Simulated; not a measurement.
InSb (P6_3mc), relaxed with PBEsol (plane waves, PAW): a = 4.6028 Å, b = 4.6028 Å, c = 15.0936 Å, α = 90.00°, β = 90.00°, γ = 120.00°.

| Property | Result |
|---|---|
| ΔH_f (eV/atom) | -0.07 |
| B₀ by P(V) fit (GPa) | 42.6 |

The same phase is relaxed and computed with r²SCAN in the same code. What are the cell and these values now?

a = b = 4.630 Å, c = 15.186 Å, α = β = 90.00°, γ = 120.00°.

- ΔH_f (eV/atom) = -0.24
- B₀ by P(V) fit (GPa) = 43.3

Typed or built starts, not in the databases checked: InSb, P6_3mc (In on 2b, Sb on 2b, In on 2a, Sb on 2a). Not the usual ambient phase: InSb, P6_3mc (In on 2b, Sb on 2b, In on 2a, Sb on 2a). All cells were relaxed under the symmetry of their starts (and spin orders); stability against distortions was not tested throughout. Scalar-relativistic: spin–orbit coupling is off unless named, which matters more the heavier the elements.

Potentials: the earlier of the program's two PAW sets. The files were generated under PBE; for other functionals the program regenerates the frozen cores, and for LDA and PBEsol the local potential too.

The program is a plane-wave DFT code.

Formation energies count from the lowest solids of the elements computed at the same level, not from gases.
